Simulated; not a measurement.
## Is this BaY2Si2 stable against decomposition?

Theory: DFT PBE, scalar-relativistic, plane waves, PAW. Settings: cutoff 420 eV, Γ-centred meshes spaced at most about 0.3 Å⁻¹, and about 0.25 Å⁻¹ or finer for metals (2π included), Gaussian smearing. No spin polarisation.

The zero of energy is the elements' standard structures at the same level; no fitted shifts are applied.

These are static total energies at zero pressure.

The competitors are the elements and 12 reference phases of this chemical system (from databases or known types, among them Ba2Si, Ba3Si4, Ba3Y, Ba5Si3, BaSi, BaSi2, BaSi6, Y3Si), relaxed at the same level; some compounds that the Crystallography Open Database lists (Ba3Si23, Ba4Si23, BaSi23) aren't among them, so the margin is a lower bound.

The candidate was reached from: EuZn2P2 type (P-3m1).

```cif
data_structure
_symmetry_space_group_name_H-M 'P-3m1'
_symmetry_Int_Tables_number 164
_cell_length_a 4.8628
_cell_length_b 4.8628
_cell_length_c 8.1460
_cell_angle_alpha 90.000
_cell_angle_beta 90.000
_cell_angle_gamma 120.000
_cell_volume 166.82
loop_
_atom_site_label
_atom_site_type_symbol
_atom_site_symmetry_multiplicity
_atom_site_Wyckoff_symbol
_atom_site_fract_x
_atom_site_fract_y
_atom_site_fract_z
_atom_site_occupancy
Ba1 Ba 1 a 0.00000 0.00000 0.00000 1
Y1 Y 2 d 0.66667 0.33333 0.36442 1
Si1 Si 2 d 0.66667 0.33333 0.72843 1
```

The lowest competing mixture at this composition:

```tsv
phase	space group	source	share of atoms	ΔE_f (eV/atom)
Ba	-	element	0.2000	-0.0014
YSi	Cmcm (No. 63)	Materials Project	0.8000	-0.861
```

The lowest database cell of Ba (-0.0014) lies slightly below the reference, hence the non-zero entry.

Question: What are the hull's energy here, the candidate's formation energy and its margin?

Answer: The hull lies at -0.689 eV/atom, the weighted sum of the last column. The candidate has -0.421 eV/atom, which is at least 0.27 eV/atom above it. The candidate matches no cell in the subsets of the Crystallography Open Database and the Materials Project at hand. A phase this far over the hull is unlikely to be made.
